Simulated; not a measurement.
Input and command of a calculation (plane waves; scalar-relativistic PAW potentials unless the input names others):

```yaml
crystal:
  lattice:
    - [0.0, 3.1270695657, 3.1270695657]
    - [3.1270695657, 0.0, 3.1270695657]
    - [3.1270695657, 3.1270695657, 0.0]
  atoms:
    - { symbol: Be, position: [0.75, 0.75, 0.75] }
    - { symbol: Be, position: [0.25, 0.25, 0.25] }
    - { symbol: Sn, position: [0.0, 0.0, 0.0] }
basis:
  ecutwfc: 420
kpoints:
  mp_grid: { grid: [1, 1, 1] }
hamiltonian:
  xc: pbesol
scf:
  occupations: { method: gaussian, width: 0.1 }
  max_iter: 75
output:
  forces: true
  eigenvalues: true
  stress: true
```

```bash
dft run input.yaml --threads 1 --pin off --max-ram 1331MiB --backend cpu --events-out ev --progress --plain --runs-dir out
```

Abridged log:
```
Pseudopotentials: kind: paw
Pseudopotential: Be, paw, valence charge 2, recommended cutoff 420 eV (normal)
Pseudopotential: Sn, paw, valence charge 14, recommended cutoff 420 eV (normal)
Functional definition: PBEsol
Crystal: 3 atoms, lattice volume = 61.157 Å³
Basis set: ecut = 420 eV, 1243 PW (Γ), exchange–correlation on 60×60×60 points (8 copies of the dense FFT grid, shifted against one another)
Bands: 13, of which v1, the nominal top of the filled ones, is band 9 counted from 1 (8 counted from 0)
Symmetry: 48 space group operations
Space group: Fm-3m (ITA 225), of the structure as read, at distance tolerance 3.9e-5 Å
k-points: 1
Initial density: superposition of atomic densities (neutral atoms: chi_scale 0, normalization atom), corrected by the library's trained network
Initial wavefunctions: pseudopotential atomic-orbital guess
Functional: x = pbesol(κ = 0.804, μ = 0.12345679), c = pbesol(β = 0.046)
SCF iter   1: F=—  HF=-6109.318618 eV  |F-HF|=—  |Δ(HF+E_count)|=         —  Δρ=4.55e-2  dr2=2.48e0  ethr=1.77e-3  ⟨swp⟩=5.0  Hψ=65  notcnv=0
SCF iter   2: F=—  HF=-6109.216729 eV  |F-HF|=—  |Δ(HF+E_count)|=   1.02e-1  Δρ=4.91e-2  dr2=2.95e0  ethr=1.77e-3  ⟨swp⟩=3.0  Hψ=29  notcnv=0
SCF iter   3: F=—  HF=-6109.089311 eV  |F-HF|=—  |Δ(HF+E_count)|=   1.27e-1  Δρ=3.96e-2  dr2=1.71e0  ethr=1.77e-3  ⟨swp⟩=1.0  Hψ=13  notcnv=0
SCF iter   4: F=—  HF=-6109.161541 eV  |F-HF|=—  |Δ(HF+E_count)|=   7.22e-2  Δρ=1.18e-2  dr2=1.16e-1  ethr=1.77e-3  ⟨swp⟩=2.0  Hψ=21  notcnv=0
SCF iter   5: F=—  HF=-6109.176419 eV  |F-HF|=—  |Δ(HF+E_count)|=   1.49e-2  Δρ=4.81e-3  dr2=1.07e-2  ethr=6.42e-4  ⟨swp⟩=2.0  Hψ=25  notcnv=0
SCF iter   6: F=—  HF=-6109.176123 eV  |F-HF|=—  |Δ(HF+E_count)|=   2.96e-4  Δρ=2.61e-3  dr2=4.44e-3  ethr=5.94e-5  ⟨swp⟩=3.0  Hψ=22  notcnv=0
SCF iter   7: F=—  HF=-6109.181831 eV  |F-HF|=—  |Δ(HF+E_count)|=   5.71e-3  Δρ=4.70e-3  dr2=2.55e-2  ethr=2.47e-5  ⟨swp⟩=3.0  Hψ=20  notcnv=0  recentre
SCF iter   8: F=—  HF=-6109.181399 eV  |F-HF|=—  |Δ(HF+E_count)|=   4.32e-4  Δρ=7.60e-4  dr2=2.81e-4  ethr=2.47e-5  ⟨swp⟩=2.0  Hψ=20  notcnv=0
SCF iter   9: F=—  HF=-6109.181903 eV  |F-HF|=—  |Δ(HF+E_count)|=   5.05e-4  Δρ=9.49e-4  dr2=1.01e-3  ethr=1.56e-6  ⟨swp⟩=2.0  Hψ=20  notcnv=0
SCF iter  10: F=—  HF=-6109.181940 eV  |F-HF|=—  |Δ(HF+E_count)|=   3.65e-5  Δρ=1.99e-4  dr2=3.92e-5  ethr=1.56e-6  ⟨swp⟩=1.0  Hψ=13  notcnv=0
SCF iter  11: F=—  HF=-6109.181907 eV  |F-HF|=—  |Δ(HF+E_count)|=   3.26e-5  Δρ=4.85e-5  dr2=3.28e-7  ethr=2.18e-7  ⟨swp⟩=1.0  Hψ=13  notcnv=0
SCF iter  12: F=—  HF=-6109.181910 eV  |F-HF|=—  |Δ(HF+E_count)|=   2.43e-6  Δρ=1.87e-5  dr2=1.19e-7  ethr=5.56e-10  ⟨swp⟩=5.0  Hψ=49  notcnv=0
SCF iter  13: F=-6109.181910 eV  HF=-6109.181910 eV  |F-HF|=2.02e-8  |Δ(HF+E_count)|=   8.61e-8  Δρ=1.41e-5  dr2=9.26e-8  ethr=5.56e-10  ⟨swp⟩=4.0  Hψ=42  notcnv=0
SCF 1 converged in 13 iterations: F = -6109.181910 eV  dr2 = 9.26e-8
SCF converged after 13 iterations
Free energy (F): -6109.181910 eV
Harris-Foulkes:  -6109.181910 eV  (|F-HF|=2.02e-8)
Internal energy: -6108.849437 eV  (E = F + TS)
E sigma→0 (E₀):  -6109.015674 eV
Entropy (-TS):   -0.332473 eV (-110.824 meV/atom)
Fermi energy:    7.242314 eV
--- Forces (eV/Å), atoms counted from 1 ---
  atom   1  Be     0.00000000     0.00000000     0.00000000
  atom   2  Be     0.00000000     0.00000000     0.00000000
  atom   3  Sn     0.00000000     0.00000000     0.00000000
--- Stress (GPa, compression-positive) ---
       20.206496       0.000000       0.000000
        0.000000      20.206496       0.000000
        0.000000       0.000000      20.206496
  P = ⅓ Tr σ = 20.2065 GPa (202.065 kbar)
```

What is wrong with this input?

The fault is one k-point for a small cell (kpoints.mp_grid.grid: [12, 12, 12] → [1, 1, 1], the first being the value of the sound run). Setting it back cures it. The run converged all the same, with an energy at zero smearing 6.4 eV/atom above the reference's, pressure 20.21 GPa, largest force 0.000 eV/Å, gap on the mesh 0.03 eV, so convergence alone doesn't show that an input is right. A reference run from the same start on usual settings converged with pressure -11.53 GPa, largest force 0.000 eV/Å, no gap on the mesh.

Of two timed runs behind this (inputs of 3 atoms), the shorter took 1.6 s of wall time and the longer 9.2 s, on one thread (processor not recorded). For example: PBEsol single point, 9.2 s. The program was a development build.
